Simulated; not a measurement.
TiO$_{2}$ (Pbca), relaxed with PBE (plane waves, PAW): a = 5.170 Å, b = 9.259 Å, c = 5.505 Å, α = 90.00°, β = 90.00°, γ = 90.00°.

```
Quantity                         Result
-------------------------------  ------
gap (eV)                           2.40
ΔH_f (eV/atom)                    -3.01
B₀ by P(V) fit (GPa)                170
electron conductivity mass (mₑ)     1.7
```

**Question.** The same phase is relaxed and computed with r²SCAN in the same code. What are the cell and these values now?

**Answer.** a = 5.1356 Å, b = 9.1906 Å, c = 5.4545 Å, α = 90.00°, β = 90.00°, γ = 90.00°.

- gap (eV) = 2.74
- ΔH_f (eV/atom) = -3.29
- B₀ by P(V) fit (GPa) = 201
- electron conductivity mass (mₑ) = 1.5

All cells were relaxed under the symmetry of their starts (and spin orders); stability against distortions was not tested throughout. Named crystals with no word on spin ran without spin polarisation.

Potentials: the earlier of the program's two PAW sets. The files were generated under PBE; for other functionals the program regenerates the frozen cores, and for LDA and PBEsol the local potential too.

The program is a plane-wave DFT code.

Formation energies count from the lowest solids of the elements computed at the same level, not from gases.
